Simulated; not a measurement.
NbAs (I4_1md), relaxed with r²SCAN (plane waves, PAW): a = 3.4572 Å, b = 3.4572 Å, c = 11.7644 Å, α = 90.00°, β = 90.00°, γ = 90.00°.

B₀ by P(V) fit (GPa): 169

Q: The same phase is relaxed and computed with LDA in the same code. What are the cell and these values now?

A: a = b = 3.417 Å, c = 11.531 Å, α = β = γ = 90.00°.

* **B₀ by P(V) fit (GPa)**: 183

All cells were relaxed under the symmetry of their starts (and spin orders); stability against distortions was not tested throughout. Named crystals with no word on spin ran without spin polarisation. Spin–orbit coupling is left out wherever it is not named.

Potentials: the earlier of the program's two PAW sets. The files were generated under PBE; for other functionals the program regenerates the frozen cores, and for LDA and PBEsol the local potential too.

The program is a plane-wave DFT code.
